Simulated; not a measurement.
CsCl (CsCl type, Pm-3m) under volume change, DFT-r²SCAN with PAW potentials, scaled uniformly.

```json
[
 {"V (Å³/atom)": "32.295", "E − E(relaxed) (meV/atom)": "(withheld)", "P (GPa)": "(withheld)", "gap on the k-mesh (eV)": "(withheld)"},
 {"V (Å³/atom)": "33.360", "E − E(relaxed) (meV/atom)": "8.3", "P (GPa)": "1.33", "gap on the k-mesh (eV)": "5.85"},
 {"V (Å³/atom)": "34.425", "E − E(relaxed) (meV/atom)": "1.9", "P (GPa)": "0.60", "gap on the k-mesh (eV)": "5.88"},
 {"V (Å³/atom)": "35.489", "E − E(relaxed) (meV/atom)": "0.0", "P (GPa)": "0.00", "gap on the k-mesh (eV)": "5.91"},
 {"V (Å³/atom)": "36.554", "E − E(relaxed) (meV/atom)": "1.7", "P (GPa)": "-0.50", "gap on the k-mesh (eV)": "5.86"},
 {"V (Å³/atom)": "37.619", "E − E(relaxed) (meV/atom)": "6.5", "P (GPa)": "-0.92", "gap on the k-mesh (eV)": "5.73"},
 {"V (Å³/atom)": "38.684", "E − E(relaxed) (meV/atom)": "(withheld)", "P (GPa)": "(withheld)", "gap on the k-mesh (eV)": "(withheld)"}
]
```

Q: Fill in the missing entries.

A: 
- 32.295, E − E(relaxed) (meV/atom): 19.9
- 32.295, P (GPa): 2.20
- 32.295, gap on the k-mesh (eV): 5.81
- 38.684, E − E(relaxed) (meV/atom): 13.7
- 38.684, P (GPa): -1.26
- 38.684, gap on the k-mesh (eV): 5.60

Q: What does a third-order Birch–Murnaghan fit give for V₀, B₀ and B′?

A: V₀ = 35.49 Å³/atom, B₀ = 18.3 GPa, B′ = 5.2.

Symmetry was held in the r²SCAN relaxation. Spin–orbit coupling is left out wherever it is not named.

Potentials: the later of the program's two PAW sets.
